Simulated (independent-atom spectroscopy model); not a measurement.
## CaZn₅: calculated X-ray and electron spectroscopy data

Density 5.956 g/cm³ (from a DFT-relaxed cell); formula mass 367 g/mol; mass fractions Ca 10.9 %, Zn 89.1 %.

**X-ray optical constants.** With n = 1 − δ + iβ, δ and β are computed by summing Henke factors over the formula unit; they are rough near edges. The attenuation length counts photoabsorption alone, and no critical angle is given where β exceeds 0.3 δ.

| hν (eV) | δ | β | attenuation length (μm) | critical angle (°) |
| --- | --- | --- | --- | --- |
| 57.3 | 4.360e-02 | 8.471e-02 | 0.0203 | – |
| 64.1 | 3.755e-02 | 7.124e-02 | 0.0216 | – |
| 126 | 2.048e-02 | 2.687e-02 | 0.0291 | – |
| 183.3 | 1.496e-02 | 1.396e-02 | 0.0385 | – |
| 929.7 | 7.687e-04 | 1.422e-04 | 0.746 | 2.25 |
| 1486.7 | 4.754e-04 | 1.843e-04 | 0.360 | – |
| 4120 | 6.559e-05 | 6.096e-06 | 3.93 | 0.656 |
| 5414.7 | 3.833e-05 | 2.226e-06 | 8.19 | 0.502 |
| 6403.8 | 2.722e-05 | 1.190e-06 | 12.9 | 0.423 |
| 17479.3 | 3.789e-06 | 1.681e-07 | 33.6 | 0.158 |

The total electron density is 1.66 per Å³.

**Core-loss edges.** Simulated for a thin specimen: atoms × partial cross section (first Born approximation, Dirac-Hartree-Slater continuum), single scattering, no white lines or giant resonances. Listed are K, p, d and f edges from 35 to 3200 eV; where a pair is split by more than 0.35 of the window only the lower edge is given, and overlap of windows is ignored.

Conditions: 200 keV beam, collection semi-angle 50 mrad, window 100 eV.

```
edge (eV)  assignment  relative intensity  cross section (b)
       89     Zn M2,3               100.0              25800
      346     Ca L2,3                12.1              15600
     1022     Zn L2,3                 6.9               1780
```

**Photon attenuation.** Mixture-rule values, computed from tabulated elemental coefficients (Elam et al. 2002): photoabsorption, coherent and incoherent scattering.

```csv
hν (keV),μ/ρ (cm²/g),half-value layer (mm),photo (%),coherent (%),incoherent (%)
3.38,560.1,0.00208,99.3,0.7,0.0
10,217.8,0.00534,99.3,0.7,0.0
26.9,15.19,0.0766,96.5,2.6,0.8
30,11.20,0.104,95.8,3.0,1.1
40,4.996,0.233,93.1,4.3,2.6
100,0.4711,2.47,63.2,9.6,27.2
122.1,0.3175,3.67,51.1,9.9,39.1
200,0.1591,7.31,22.8,7.8,69.4
364,0.1009,11.5,6.3,3.9,89.9
511,0.08401,13.9,3.0,2.4,94.6
```

**Photoelectron survey.** Peak areas are calculated for a homogeneous solid (computed cross sections, dipole angular factors, TPP-2M paths, tabulated binding energies of the elements, no chemical shifts). The TPP-2M gap parameter is set to 0, which shortens the paths if the solid is an insulator. Listed are full shells bound by more than 14 eV, with kinetic energy above 150 eV and area above 1 % of the strongest (a doublet is listed only if both partners pass the cuts on binding and kinetic energy, and then whole if its stronger partner passes 1 %); Auger lines and the 2s levels of N, O and F are left out, and shallow levels are bands in real solids.

Conditions: photon energy 1486.7 eV, 90° between source and analyser.

```
binding energy (eV)  assignment  relative intensity
               25.4       Ca 3p                 1.2
               88.6    Zn 3p3/2                22.6
               91.4    Zn 3p1/2                11.7
              139.8       Zn 3s                13.3
              346.2    Ca 2p3/2                 6.6
              349.7    Ca 2p1/2                 3.4
              438.4       Ca 2s                 5.5
             1021.8    Zn 2p3/2               100.0
             1044.9    Zn 2p1/2                49.7
             1196.2       Zn 2s                25.7
```
